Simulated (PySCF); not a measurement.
# Data sheet of C2H4N+ (SMILES CC#[NH+])

| quantity | value | level | conditions |
|---|---|---|---|
| highest occupied level | -18.75 eV | CAM-B3LYP/def2-TZVPD, PySCF | [1] |
| highest occupied level | -15.87 eV | PBE/def2-TZVPD, PySCF | [1] |
| highest occupied level | -17.23 eV | PBE0/def2-TZVPD, PySCF | [2] |
| mean static polarisability | 25.9 bohr³ | CAM-B3LYP/def2-TZVPD, PySCF | [1] |
| mean static polarisability | 26.6 bohr³ | PBE/def2-TZVPD, PySCF | [1] |
| mean static polarisability | 26.4 bohr³ | PBE0/def2-TZVPD, PySCF | [2] |
| orbital gap | 13.20 eV | CAM-B3LYP/def2-TZVPD, PySCF | [1] |
| orbital gap | 7.94 eV | PBE/def2-TZVPD, PySCF | [1] |
| orbital gap | 10.38 eV | PBE0/def2-TZVPD, PySCF | [2] |

[1] gas phase, geometry B3LYP-D3(BJ)/def2-TZVP. [2] gas phase, geometry PBE-D3(BJ)/def2-TZVP.

Read each number with its level of theory.
